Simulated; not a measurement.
Input:

Input:
```yaml
crystal:
  lattice:
    - [2.7599999504, 0.0, 0.0]
    - [-1.3799999752, 2.3902300715, 0.0]
    - [0.0, 0.0, 4.4574]
  atoms:
    - { symbol: Re, position: [0.3333333333, 0.6666666667, 0.75] }
    - { symbol: Re, position: [0.6666666667, 0.3333333333, 0.25] }
kpoints:
  mp_grid: { grid: [14, 14, 8] }
hamiltonian:
  xc: r2scan
  dispersion: d4
  pseudopotentials: { kind: paw }
scf:
  occupations: { method: gaussian, width: 0.1 }
relax:
  f_tol: 0.02
  max_steps: 150
  cell: {}
output: { eigenvalues: true }
```

Output (shortened):

```
Pseudopotential: Re, paw, valence charge 15
Functional definition: r2SCAN
Crystal: 2 atoms, lattice volume = 29.406 Å³
Basis set: ecut = 500 eV, 713 PW (Γ), exchange–correlation on 96×96×144 points (64 copies of the dense FFT grid, shifted against one another)
Bands: 19, of which v1, the nominal top of the filled ones, is band 15 counted from 1 (14 counted from 0)
Symmetry: 24 space group operations
Space group: P63/mmc (ITA 194), of the structure as read, at distance tolerance 3.1e-5 Å
k-points: 120 of 1568
SCF iter   1: F=—  HF=-21762.027061 eV  |F-HF|=—  |Δ(HF+E_count)|=         —  Δρ=9.58e-3  dr2=1.23e-2  dr2_τ=1.67e-1  ethr=1.77e-3  ⟨swp⟩=5.3  Hψ=10792  notcnv=0
preconditioner: auto → none
SCF iter   2: F=—  HF=-21762.064105 eV  |F-HF|=—  |Δ(HF+E_count)|=   3.70e-2  Δρ=5.74e-3  dr2=3.98e-3  dr2_τ=5.39e-4  ethr=4.08e-5  ⟨swp⟩=2.0  Hψ=4100  notcnv=0
SCF iter   3: F=—  HF=-21762.067973 eV  |F-HF|=—  |Δ(HF+E_count)|=   3.87e-3  Δρ=5.68e-4  dr2=6.14e-5  dr2_τ=2.09e-5  ethr=1.33e-5  ⟨swp⟩=3.0  Hψ=4144  notcnv=0
SCF iter   4: F=—  HF=-21762.068003 eV  |F-HF|=—  |Δ(HF+E_count)|=   3.01e-5  Δρ=1.52e-4  dr2=1.88e-6  dr2_τ=1.38e-6  ethr=2.05e-7  ⟨swp⟩=2.1  Hψ=3845  notcnv=0
SCF iter   5: F=—  HF=-21762.068006 eV  |F-HF|=—  |Δ(HF+E_count)|=   2.53e-6  Δρ=2.48e-5  dr2=1.21e-7  dr2_τ=3.92e-8  ethr=6.27e-9  ⟨swp⟩=2.1  Hψ=3222  notcnv=0
SCF iter   6: F=-21762.068006 eV  HF=-21762.068006 eV  |F-HF|=6.46e-9  |Δ(HF+E_count)|=   1.82e-8  Δρ=6.11e-6  dr2=3.37e-9  dr2_τ=2.06e-9  ethr=3.33e-10  ⟨swp⟩=5.0  Hψ=8760  notcnv=0
SCF 1 converged in 6 iterations: F = -21762.068006 eV  dr2 = 3.37e-9
relax step   1: F+E_penalty+E_count = -21762.06800568 eV  Δ(F+E_penalty+E_count) = +0.000e0 eV  max|allowed force component| = 1.966e-17 eV/Å  Δτ_max = 0.0000 Å  P = -2.051 GPa  Ω = 29.406 Å³  (6 SCF iters, dr2 threshold 1.00e-7 eV, accepted)
Crystal: 2 atoms, lattice volume = 28.849 Å³
iter 1 solved again at ethr=1.97e-6 eV; its pass at ethr=3.10e-3 eV (dr2=5.92e-4 eV) is discarded
SCF iter   1: F=—  HF=-21762.042978 eV  |F-HF|=—  |Δ(HF+E_count)|=         —  Δρ=1.70e-3  dr2=6.32e-4  dr2_τ=2.64e-2  ethr=1.97e-6  ⟨swp⟩=2.0  Hψ=14006  notcnv=0
preconditioner: auto → none
SCF iter   2: F=—  HF=-21762.061558 eV  |F-HF|=—  |Δ(HF+E_count)|=   1.86e-2  Δρ=7.15e-4  dr2=4.66e-5  dr2_τ=2.16e-5  ethr=1.97e-6  ⟨swp⟩=2.0  Hψ=4095  notcnv=0
SCF iter   3: F=—  HF=-21762.061602 eV  |F-HF|=—  |Δ(HF+E_count)|=   4.39e-5  Δρ=3.03e-4  dr2=8.07e-6  dr2_τ=1.94e-6  ethr=1.55e-7  ⟨swp⟩=2.5  Hψ=3067  notcnv=0
SCF iter   4: F=-21762.061610 eV  HF=-21762.061610 eV  |F-HF|=1.25e-8  |Δ(HF+E_count)|=   7.79e-6  Δρ=2.49e-5  dr2=8.95e-8  dr2_τ=8.12e-8  ethr=6.67e-10  ⟨swp⟩=3.3  Hψ=10521  notcnv=0
SCF 2 converged in 4 iterations: F = -21762.061610 eV  dr2 = 8.95e-8
relax step   2: F+E_penalty+E_count = -21762.06161002 eV  Δ(F+E_penalty+E_count) = +6.396e-3 eV  max|allowed force component| = 3.701e-17 eV/Å  Δτ_max = 0.0000 Å  P = +5.677 GPa  Ω = 28.849 Å³  energy of the carried Pulay correction = +1.306e-4 eV  (4 SCF …
Crystal: 2 atoms, lattice volume = 29.254 Å³
iter 1 solved again at ethr=9.54e-7 eV; its pass at ethr=3.10e-3 eV (dr2=2.86e-4 eV) is discarded
SCF iter   1: F=—  HF=-21762.058755 eV  |F-HF|=—  |Δ(HF+E_count)|=         —  Δρ=1.14e-3  dr2=3.00e-4  dr2_τ=1.38e-2  ethr=9.54e-7  ⟨swp⟩=2.6  Hψ=13701  notcnv=0
preconditioner: auto → none
SCF iter   2: F=—  HF=-21762.069327 eV  |F-HF|=—  |Δ(HF+E_count)|=   1.06e-2  Δρ=4.93e-4  dr2=2.38e-5  dr2_τ=1.24e-5  ethr=9.54e-7  ⟨swp⟩=2.0  Hψ=4096  notcnv=0
SCF iter   3: F=—  HF=-21762.069345 eV  |F-HF|=—  |Δ(HF+E_count)|=   1.82e-5  Δρ=2.33e-4  dr2=4.81e-6  dr2_τ=9.77e-7  ethr=7.93e-8  ⟨swp⟩=2.3  Hψ=3025  notcnv=0
SCF iter   4: F=—  HF=-21762.069349 eV  |F-HF|=—  |Δ(HF+E_count)|=   4.37e-6  Δρ=3.00e-5  dr2=1.10e-7  dr2_τ=1.21e-7  ethr=1.60e-8  ⟨swp⟩=3.0  Hψ=4250  notcnv=0
SCF iter   5: F=—  HF=-21762.069350 eV  |F-HF|=—  |Δ(HF+E_count)|=   7.11e-7  Δρ=3.39e-6  dr2=2.02e-9  dr2_τ=8.78e-10  ethr=3.67e-10  ⟨swp⟩=2.8  Hψ=4074  notcnv=0
SCF iter   6: F=—  HF=-21762.069350 eV  |F-HF|=—  |Δ(HF+E_count)|=   1.03e-9  Δρ=7.80e-7  dr2=6.63e-11  dr2_τ=4.58e-11  ethr=6.73e-12  ⟨swp⟩=2.0  Hψ=3839  notcnv=0
SCF iter   7: F=-21762.069350 eV  HF=-21762.069350 eV  |F-HF|=7.28e-12  |Δ(HF+E_count)|=  1.24e-10  Δρ=6.35e-8  dr2=5.00e-13  dr2_τ=1.86e-13  ethr=1.00e-12  ⟨swp⟩=6.0  Hψ=10545  notcnv=0
SCF 3 converged in 7 iterations: F = -21762.069350 eV  dr2 = 5.00e-13
relax step   3: F+E_penalty+E_count = -21762.06934990 eV  Δ(F+E_penalty+E_count) = -1.344e-3 eV  max|allowed force component| = 1.943e-16 eV/Å  Δτ_max = 0.0000 Å  P = -0.035 GPa  Ω = 29.254 Å³  energy of the carried Pulay correction = +3.528e-5 eV  (7 SCF iters, accepted)
Crystal: 2 atoms, lattice volume = 29.251 Å³
iter 1 solved again at ethr=1.68e-9 eV; its pass at ethr=3.10e-3 eV (dr2=5.05e-7 eV) is discarded
SCF iter   1: F=—  HF=-21762.069351 eV  |F-HF|=—  |Δ(HF+E_count)|=         —  Δρ=5.26e-5  dr2=6.42e-7  dr2_τ=3.85e-6  ethr=1.68e-9  ⟨swp⟩=2.9  Hψ=12437  notcnv=0
preconditioner: auto → none
SCF iter   2: F=—  HF=-21762.069353 eV  |F-HF|=—  |Δ(HF+E_count)|=   1.94e-6  Δρ=1.60e-5  dr2=2.06e-8  dr2_τ=1.71e-8  ethr=1.68e-9  ⟨swp⟩=2.0  Hψ=3819  notcnv=0
SCF iter   3: F=-21762.069353 eV  HF=-21762.069353 eV  |F-HF|=3.16e-9  |Δ(HF+E_count)|=   1.38e-8  Δρ=8.03e-6  dr2=5.14e-9  dr2_τ=4.14e-10  ethr=5.55e-11  ⟨swp⟩=4.0  Hψ=7214  notcnv=0
SCF 4 converged in 3 iterations: F = -21762.069353 eV  dr2 = 5.14e-9
relax step   4: F+E_penalty+E_count = -21762.06935335 eV  Δ(F+E_penalty+E_count) = -3.449e-6 eV  max|allowed force component| = 6.476e-17 eV/Å  Δτ_max = 0.0000 Å  P = +0.008 GPa  Ω = 29.251 Å³  energy of the carried Pulay correction = +3.601e-5 eV  (3 SCF …
Crystal: 2 atoms, lattice volume = 29.251 Å³
iter 1 solved again at ethr=6.91e-9 eV; its pass at ethr=3.10e-3 eV (dr2=2.07e-6 eV) is discarded
SCF iter   1: F=—  HF=-21762.069318 eV  |F-HF|=—  |Δ(HF+E_count)|=         —  Δρ=1.44e-5  dr2=1.02e-8  dr2_τ=5.97e-8  ethr=6.91e-9  ⟨swp⟩=3.6  Hψ=17802  notcnv=0
preconditioner: auto → none
SCF iter   2: F=—  HF=-21762.069318 eV  |F-HF|=—  |Δ(HF+E_count)|=  8.59e-10  Δρ=7.23e-6  dr2=2.65e-9  dr2_τ=1.24e-9  ethr=3.42e-11  ⟨swp⟩=2.3  Hψ=3331  notcnv=0
SCF iter   3: F=-21762.069318 eV  HF=-21762.069318 eV  |F-HF|=7.28e-12  |Δ(HF+E_count)|=   2.09e-9  Δρ=4.09e-7  dr2=1.54e-11  dr2_τ=8.21e-12  ethr=1.00e-12  ⟨swp⟩=5.0  Hψ=12276  notcnv=0
SCF 5 converged in 3 iterations: F = -21762.069318 eV  dr2 = 1.54e-11
relax step   5: F+E_penalty+E_count = -21762.06931836 eV  Δ(F+E_penalty+E_count) = +3.499e-5 eV  max|allowed force component| = 5.551e-17 eV/Å  Δτ_max = 0.0000 Å  P = +0.006 GPa  Ω = 29.251 Å³  stress off target by 1.82e-2 GPa  SCF on the basis re-selected at …
basis re-selected at this cell: Δ(F+E_penalty+E_count) = +3.499e-5 eV, ΔP = -0.002 GPa vs the last step
the relaxation is at rest under the 24 symmetry operations that the run kept from its start: a minimum is not shown …
SCF converged after 3 iterations
Stability not checked: this state was not tested for a lower state beside it, because too few of the mixer's solves of this state at the end of the SCF gave a …
Free energy (F): -21762.069318 eV
Harris-Foulkes:  -21762.069318 eV  (|F-HF|=7.28e-12)
Internal energy: -21762.062614 eV  (E = F + TS)
E sigma→0 (E₀):  -21762.065966 eV
Entropy (-TS):   -0.006704 eV (-3.352 meV/atom)
Fermi energy:    23.939661 eV
--- Per-component energies (eV) ---
  E_band       = -169.750276
  E_kinetic    = 1084.547024
  E_local      = -1507.149415  (includes V_loc(G=0)·N_el)
  E_nonlocal   = 98.536714
  E_hartree    = 542.362570
  E_xc         = -774.312575
  E_vxc        = -682.071491  (∫ρ·V_xc dr)
  E_paw        = -17378.353316  (= ΣΔE_a)
  E_vpaw       = -283.935384  (= ΣTr[D̂ρ^β])
  E_aug_tail   = -0.000068  (compensation charges beyond the density's cutoff)
  E_vtau       = 35.597144  (kinetic-family band-sum trace: ∫τ·v_τ [+ j·A + Jᵃ·Aᵃ] dr)
  E_ewald      = -3826.315148
  E_disp       = -0.436658  (pairwise vdW)
  E_core_change = -0.941741  (= ΣΔE_core)
  E_smearing   = -0.006704  (= −TS)
  E_closure    = 0.000000  (closes the sum)
  Σ components = -21762.069318   (vs F -21762.069318, Δ=0.00e0)
  [band-id]    e_kinetic+e_local+e_nonlocal+2·e_hartree+e_vxc+e_vpaw+e_augmentation_tail+e_vtau = -169.750337   (vs E_band -169.750276, Δ=-6.06e-5)
--- Forces (eV/Å), atoms counted from 1 ---
  atom   1  Re     0.00000000     0.00000000     0.00000000
  atom   2  Re     0.00000000     0.00000000     0.00000000
  max |Σ_I F_I| component: 0.00e0 eV/Å
--- Stress (GPa, compression-positive) ---
        0.000037       0.000000       0.000000
        0.000000       0.000037       0.000000
        0.000000       0.000000       0.018199
  P = ⅓ Tr σ = 0.0061 GPa (0.061 kbar)
--- Band table (eV; the first three rows and the last of 120) ---
  k-point 0: bands = ["-57.7676", "-57.6276", "-19.7160", "-18.5543", "-18.5543", "-18.3676", "-18.3676", "-18.3584", "13.5781", "16.9808", "22.2752", "22.3415", "22.3415", "23.2057", "23.2057", "24.2245", "24.2245", "24.4592", "27.5350"]
  k-point 1: bands = ["-57.7624", "-57.6330", "-19.6677", "-18.5473", "-18.5473", "-18.4138", "-18.3748", "-18.3748", "13.7754", "16.9908", "22.1578", "22.2512", "22.2512", "23.0861", "23.0861", "23.9315", "24.4931", "24.4931", "27.5532"]
  k-point 2: bands = ["-57.7473", "-57.6483", "-19.5288", "-18.5699", "-18.5272", "-18.5272", "-18.3952", "-18.3952", "14.3375", "16.9593", "21.8579", "22.1177", "22.1177", "22.7962", "22.7962", "22.8076", "25.1361", "25.1361", "27.5106"]
  k-point 119: bands = ["-57.6004", "-57.6004", "-19.4527", "-19.4527", "-19.1302", "-19.1302", "-18.6024", "-18.6024", "19.0153", "19.0153", "20.1586", "20.1586", "21.6422", "21.6422", "24.0737", "24.0737", "27.5827", "27.5827", "33.5458"]
--- Relaxed structure (4 steps of the walk, 3 accepted, 1 SCFs on fresh bases) ---
  F+E_penalty+E_count = -21762.06931836 eV   max|allowed force component| = 5.551e-17 eV/Å   (the final SCF, on the basis selected at the relaxed cell)
  cell:  # Å, volume = 29.2511 Å³
    - [2.752160742939361, 0.0, 0.0]
    - [-1.3760803714696805, 2.3834411186837405, -1.070394097076146e-19]
    - [0.0, -1.9961152297455673e-19, 4.459272675719726]
  atoms:
    - { symbol: Re, position: [0.3333333333333333, 0.6666666666666666, 0.75] }
    - { symbol: Re, position: [0.6666666666666666, 0.3333333333333333, 0.24999999999999997] }
```

Cost: around 60 core-seconds (rough) on shared cores.

Space group P6_3/mmc (hcp (Mg type)). The r²SCAN+D4 relaxation kept the symmetry of its start. The run is not spin-polarised. The pairwise dispersion correction was not fitted to metals. Spin–orbit coupling is left out wherever it is not named.

Potentials: the later of the program's two PAW sets.

The program is a plane-wave DFT code.
